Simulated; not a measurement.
Input file for the program:

Input:
```yaml
crystal:
  lattice:
    - [0.0, 3.27246, 3.27246]
    - [3.27246, 0.0, 3.27246]
    - [3.27246, 3.27246, 0.0]
  atoms:
    - { symbol: Li, position: [0.5, 0.5, 0.5] }
    - { symbol: Li, position: [0.75, 0.75, 0.75] }
    - { symbol: Li, position: [0.25, 0.25, 0.25] }
    - { symbol: Sb, position: [0.0, 0.0, 0.0] }
kpoints:
  mp_grid: { grid: [7, 7, 7] }
  band_path:
    path:
      - [[0.0, 0.0, 0.0], [0.5, 0.0, 0.5], [0.625, 0.25, 0.625]]  # Γ-X-U
      - [[0.375, 0.375, 0.75], [0.0, 0.0, 0.0], [0.5, 0.5, 0.5], [0.5, 0.25, 0.75], [0.5, 0.0, 0.5]]  # K-Γ-L-W-X
      - [VBM, CBM]
    npoints: 18
hamiltonian:
  xc: r2scan
  pseudopotentials: { kind: paw }
scf:
  n_extra_bands: 8
  convergence: { dr2_threshold: 0.0000000001 }
  occupations: { method: fixed }
checkpoint: { write: static.run }
output:
  forces: true
  stress: true
  eigenvalues: true
  cutoff_correction: 700 eV
  dos:
    e_range: [-15.0, 12.0]
    de: 0.05
    nscf_kmesh: { grid: [11, 11, 11] }
    projected: { site_lists: { cell: [Li, Sb] } }
```

Output (shortened):

```
Pseudopotential: Li, paw, valence charge 3
Pseudopotential: Sb, paw, valence charge 15
Functional definition: r2SCAN
Crystal: 4 atoms, lattice volume = 70.090 Å³
Basis set: ecut = 500 eV, 1807 PW (Γ), exchange–correlation on 144×144×144 points (64 copies of the dense FFT grid, shifted against one another)
Bands: 20, of which v1, the nominal top of the filled ones, is band 12 counted from 1 (11 counted from 0)
Symmetry: 48 space group operations
Space group: Fm-3m (ITA 225), of the structure as read, at distance tolerance 4.1e-5 Å
k-points: 20 of 343
SCF iter   1: F=—  HF=-7117.383270 eV  |F-HF|=—  |Δ(HF+E_count)|=         —  Δρ=3.18e-3  dr2=2.20e-3  dr2_τ=3.75e-3  ethr=1.77e-3  ⟨swp⟩=5.0  Hψ=1645  notcnv=0  defer=110
preconditioner: auto → none
SCF iter   2: F=—  HF=-7117.451562 eV  |F-HF|=—  |Δ(HF+E_count)|=   6.83e-2  Δρ=1.55e-3  dr2=1.24e-3  dr2_τ=2.75e-5  ethr=9.18e-6  ⟨swp⟩=3.0  Hψ=893  notcnv=0  defer=116
SCF iter   3: F=—  HF=-7117.452884 eV  |F-HF|=—  |Δ(HF+E_count)|=   1.32e-3  Δρ=5.09e-4  dr2=7.95e-5  dr2_τ=9.98e-6  ethr=5.18e-6  ⟨swp⟩=2.0  Hψ=479  notcnv=0  defer=116
SCF iter   4: F=—  HF=-7117.452963 eV  |F-HF|=—  |Δ(HF+E_count)|=   7.92e-5  Δρ=9.85e-5  dr2=3.22e-6  dr2_τ=9.84e-8  ethr=3.31e-7  ⟨swp⟩=2.2  Hψ=519  notcnv=0  defer=116
SCF iter   5: F=—  HF=-7117.452963 eV  |F-HF|=—  |Δ(HF+E_count)|=   1.47e-8  Δρ=2.62e-5  dr2=1.31e-6  dr2_τ=7.87e-9  ethr=1.34e-8  ⟨swp⟩=2.0  Hψ=535  notcnv=0  defer=50
SCF iter   6: F=—  HF=-7117.452964 eV  |F-HF|=—  |Δ(HF+E_count)|=   1.12e-6  Δρ=6.57e-6  dr2=4.52e-8  dr2_τ=9.70e-10  ethr=5.47e-9  ⟨swp⟩=2.0  Hψ=431  notcnv=0  defer=46
SCF iter   7: F=—  HF=-7117.452964 eV  |F-HF|=—  |Δ(HF+E_count)|=   5.37e-8  Δρ=7.70e-7  dr2=2.55e-10  dr2_τ=1.61e-11  ethr=1.88e-10  ⟨swp⟩=2.0  Hψ=435  notcnv=0  defer=46
SCF iter   8: F=-7117.452964 eV  HF=-7117.452964 eV  |F-HF|=9.09e-12  |Δ(HF+E_count)|=  8.98e-10  Δρ=6.28e-8  dr2=1.63e-12  dr2_τ=5.68e-14  ethr=1.00e-12  ⟨swp⟩=11.2  Hψ=2093  notcnv=0
SCF 1 converged in 8 iterations: F = -7117.452964 eV  dr2 = 1.63e-12
NSCF: frozen V_eff on 16 k-points
NSCF: frozen V_eff on 16 k-points
NSCF: frozen V_eff on 16 k-points
NSCF: frozen V_eff on 8 k-points
NSCF: frozen V_eff on 5 k-points
NSCF: frozen V_eff on 11 k-points
NSCF: frozen V_eff on 11 k-points
NSCF: frozen V_eff on 11 k-points
NSCF: frozen V_eff on 7 k-points
NSCF: frozen V_eff on 2 k-points
NSCF: frozen V_eff on 6 k-points
NSCF: frozen V_eff on 4 k-points
NSCF: frozen V_eff on 2 k-points
NSCF: frozen V_eff on 6 k-points
NSCF: frozen V_eff on 4 k-points
NSCF: frozen V_eff on 2 k-points
NSCF: frozen V_eff on 4 k-points
NSCF: frozen V_eff on 2 k-points
NSCF: frozen V_eff on 129 k-points
NSCF: frozen V_eff on 56 k-points
SCF converged after 8 iterations
Free energy (F): -7117.452964 eV
Harris-Foulkes:  -7117.452964 eV  (|F-HF|=9.09e-12)
Internal energy: -7117.452964 eV  (E = F + TS)
E sigma→0 (E₀):  -7117.452964 eV
Estimated correction to a cutoff of 700 eV: -0.001150 eV
Fermi energy:    5.451542 eV
--- Per-component energies (eV) ---
  E_band       = -471.355003
  E_kinetic    = 273.910001
  E_local      = -2160.400604  (includes V_loc(G=0)·N_el)
  E_nonlocal   = 264.546882
  E_hartree    = 924.125149
  E_xc         = -159.524974
  E_vxc        = -148.498030  (∫ρ·V_xc dr)
  E_paw        = -4669.600366  (= ΣΔE_a)
  E_vpaw       = -558.715316  (= ΣTr[D̂ρ^β])
  E_aug_tail   = -0.000304  (compensation charges beyond the density's cutoff)
  E_vtau       = 9.552070  (kinetic-family band-sum trace: ∫τ·v_τ [+ j·A + Jᵃ·Aᵃ] dr)
  E_ewald      = -1591.014785
  E_core_change = 0.506037  (= ΣΔE_core)
  E_smearing   =  0.000000  (= −TS)
  E_closure    = 0.000000  (closes the sum)
  Σ components = -7117.452964   (vs F -7117.452964, Δ=0.00e0)
  [band-id]    e_kinetic+e_local+e_nonlocal+2·e_hartree+e_vxc+e_vpaw+e_augmentation_tail+e_vtau = -471.355002   (vs E_band -471.355003, Δ=3.68e-7)
--- Forces (eV/Å), atoms counted from 1 ---
  atom   1  Li     0.00000000     0.00000000     0.00000000
  atom   2  Li     0.00000000     0.00000000     0.00000000
  atom   3  Li     0.00000000     0.00000000     0.00000000
  atom   4  Sb     0.00000000     0.00000000     0.00000000
  max |Σ_I F_I| component: 6.94e-18 eV/Å
--- Stress (GPa, compression-positive) ---
       -0.007061       0.000000       0.000000
        0.000000      -0.007061       0.000000
        0.000000       0.000000      -0.007061
  P = ⅓ Tr σ = -0.0071 GPa (-0.071 kbar)
--- Band table (eV; the first three rows and the last of 20) ---
  k-point 0: bands = ["-43.0933", "-42.0953", "-42.0862", "-23.0190", "-23.0190", "-23.0190", "-23.0064", "-23.0064", "-4.2187", "5.4515", "5.4515", "5.4515", "8.4569", "8.8670", "8.8670", "8.8670", "11.2445", "11.2445", "11.2445", "13.0331"]
  k-point 1: bands = ["-43.0932", "-42.0948", "-42.0866", "-23.0187", "-23.0187", "-23.0187", "-23.0063", "-23.0063", "-4.1037", "4.2621", "5.2747", "5.2747", "8.5676", "9.1616", "9.1616", "10.0706", "10.5152", "10.5152", "11.6134", "14.5147"]
  k-point 2: bands = ["-43.0931", "-42.0936", "-42.0879", "-23.0180", "-23.0180", "-23.0179", "-23.0062", "-23.0062", "-3.8075", "2.6521", "4.9809", "4.9809", "8.4523", "8.7217", "8.7217", "11.2880", "11.2880", "11.4965", "13.1277", "16.6095"]
  k-point 19: bands = ["-43.0928", "-42.0910", "-42.0906", "-23.0175", "-23.0169", "-23.0158", "-23.0067", "-23.0056", "-3.1872", "2.3999", "2.4423", "3.3356", "8.2674", "9.7781", "10.9235", "11.5709", "13.1247", "13.7475", "15.3301", "16.5150"]
```

Cost: about 24 core-seconds (a rough figure) on shared cores.

The workflow started from a Materials Project entry (that database holds measured and hypothetical structures alike); the Crystallography Open Database files this formula in space group No. 225, but the cells were not matched. Its standing as an ambient phase is unchecked. The cell was relaxed with r²SCAN under the symmetry of its start; its stability against distortions is not shown here. Scalar-relativistic: spin–orbit coupling is off unless named, which matters more the heavier the elements.

Potentials: the later of the program's two PAW sets.

The program is a plane-wave DFT code.
